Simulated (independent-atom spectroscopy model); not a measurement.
**SeOF₂: X-ray fluorescence**

Material: SeOF₂, density 3.358 g/cm³ (from a cell in the Crystallography Open Database). Calculated with the Sherman equation for a thick sample under monochromatic light: primary fluorescence only, ideal detector. Only a fixed set of main lines is modelled (Kα, Kβ; from Sc Lℓ, Lη, Lα, Lβ1-4,6,15, Lγ1-3; from Gd Mα and Mβ, which are rough), and Siegbahn partners within 80 eV are merged at their weighted mean. Lines under 1 keV or 0.3 % are left out.

Conditions: 8.048 keV photons, incidence 45°, take-off 45° from the surface.

```tsv
energy (keV)	assignment	relative intensity	depth (μm)
1.204	Se Lℓ	3.2	0.92
1.245	Se Lη	1.5	1.0
1.379	Se Lα1,2	100.0	1.3
1.419	Se Lβ1	50.8	1.4
1.424	Se Lβ6	0.52	1.4
1.490	Se Lβ3,4	5.2	0.52
1.648	Se Lγ2,3	0.33	0.65
```

The depth is the 1/e sampling depth of each line in this geometry.

No peak is listed for O, F: its lines are not excited, lie outside the range or fall under the cut.
